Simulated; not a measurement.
In the unnamed program at the r²SCAN level (PAW), MgTi3N3O in the tetragonal phase (P4/mmm; Pearson symbol tP8) relaxes to a = 2.979 Å, c = 8.590 Å. N on 2h has 6 nearest neighbours from 2.11 Å (octahedral); Ti on 1c has 6 nearest neighbours from 2.11 Å (octahedral); N on 1a has 6 nearest neighbours from 2.03 Å (octahedral). Its formation energy from the elements is -2.12 eV/atom, with no fitted shifts.

Electronic character: metallic (no gap). The magnetic state found is non-magnetic (starting moments vanished).

The bulk modulus is 239 GPa. Bader charges are Ti +1.75 to +1.87, N -1.87 to -1.86, Mg +1.74, O -1.63 e.

The start of the workflow was typed in or built on a structure type; neither database checked (COD, Materials Project) lists it. Its standing as an ambient phase is unchecked. The cell was relaxed with r²SCAN under the symmetry of its start; its stability against distortions is not shown here. The workflow began spin-polarised and lost its moments. The compound may be a true metal, but semilocal functionals without U, or a wrong spin order, can also close a gap. The references are the lowest solids computed at this level, not always the standard phases (solids in place of the gases).

Potentials: the earlier of the program's two PAW sets. The files were generated under PBE; for other functionals the program regenerates the frozen cores, and for LDA and PBEsol the local potential too.
